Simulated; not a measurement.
SrAl2H2:
```
SrAl2H2
1.0
    4.53690     0.00000     0.00000
   -2.26845     3.92907     0.00000
    0.00000     0.00000     4.70659
H Al Sr
2 2 1
Direct
  0.33333   0.66667   0.09652
  0.66667   0.33333   0.90348
  0.33333   0.66667   0.46170
  0.66667   0.33333   0.53830
  0.00000   0.00000   0.00000
```

Relaxed with PBE. Special points in fractions of this cell's reciprocal vectors: Γ (0.000, 0.000, 0.000); M (0.500, 0.000, 0.000); K (0.333, 0.333, 0.000); A (0.000, 0.000, 0.500); L (0.500, 0.000, 0.500); H (0.333, 0.333, 0.500).

Task: List the band energies nearest the Fermi level at these points for PBE in a plane-wave PAW code.

Result: In eV from the Fermi level; about four levels below and three above (degenerate sets whole), none deeper than 8.9 eV; points with the same levels are listed once.

```
k                          below                above
-  -----------------------------  -------------------
Γ        -4.19 -3.27 -0.51 -0.51       0.40 2.73 2.73
M        -2.81 -1.87 -0.99 -0.14       2.10 2.43 2.82
K  -6.44 -6.44 -3.12 -1.96 -1.96       1.04 1.04 2.89
A              -7.33 -6.80 -2.43  0.41 0.41 1.17 1.17
L        -5.61 -4.08 -3.67 -1.33       1.40 2.74 3.84
H  -5.97 -5.97 -3.85 -3.85 -2.14       1.51 4.15 4.15
```

Space group P-3m1. The workflow started from an entry of the Crystallography Open Database (COD). Its standing as an ambient phase is unchecked. The PBE relaxation kept the symmetry of its start; its stability against distortions is not shown here. Spin–orbit coupling is left out wherever it is not named.

Potentials: the later of the program's two PAW sets.
